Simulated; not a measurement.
According to the unnamed program at the LDA level (PAW), HfO₂ in the tetragonal phase (P4_2/nmc; Hf on 2a, O on 4d) relaxes to a = 3.537 Å, c = 5.102 Å. Its formation energy from the elements is -3.64 eV/atom, with no fitted shifts.

The Kohn–Sham gap is 4.48 eV (indirect). The valence maximum lies at A and the conduction minimum at Γ. The electron mass is 0.76, 0.76, 0.98 mₑ (principal values).

The bulk modulus is 214 GPa. The relaxed-ion elastic constants in GPa are C11 = 418, C12 = 254, C13 = 84.6, C33 = 365, C44 = 37.6, C66 = 191. The elastic constants imply a Debye temperature near 423 K. Perturbation theory gives ε∞ = 5.37 (xx = yy), 4.90 (zz). Letting the ions move raises it to ε0 = 75.2 (xx = yy), 18.0 (zz). Born charges are Hf +5.35, O -2.67 e. The phonon dispersion is stable (no imaginary branch). Without the LO–TO term the highest mode at Γ lies at 677 cm⁻¹.

This is a known high-temperature phase of the composition, computed here at zero pressure and temperature. The LDA relaxation kept the symmetry of its start. No spin polarisation was allowed. The references are the lowest solids computed at this level, not always the standard phases (solids in place of the gases). Spin–orbit coupling is left out wherever it is not named.

Potentials: the later of the program's two PAW sets.
